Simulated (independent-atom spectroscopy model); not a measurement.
Calculated for a thin film: kinematic factor at the mean atomic weight, Rutherford cross section in the laboratory frame with L'Ecuyer screening, area = atoms × cross section. Energy loss, isotope splitting and nuclear resonances are left out, resolution is ideal, and atoms about as light as the ion give no peak. Conditions: 3 MeV ⁷Li ions, scattering angle 150°.

**Question.** Which composition gives this spectrum?

```csv
energy (keV),relative intensity
1916,17.8
2089,46.8
2553,100.0
```

In this model the signal per atom, relative to the largest, is 0.178 for the peak at 1916, 0.234 for the peak at 2089, 1.00 for the peak at 2553.

A. DyNiGe
B. Dy₃NiGe₂
C. DyNiGe₃
D. DyNiGe₂

**Answer.** D. Assignments: 1916 Ni, 2089 Ge, 2553 Dy. Intensity over signal per atom gives Ni 17.8/0.178 ≈ 100, Ge 46.8/0.234 ≈ 200, Dy 100.0/1.00 ≈ 100, in the ratio 1 : 2 : 1.
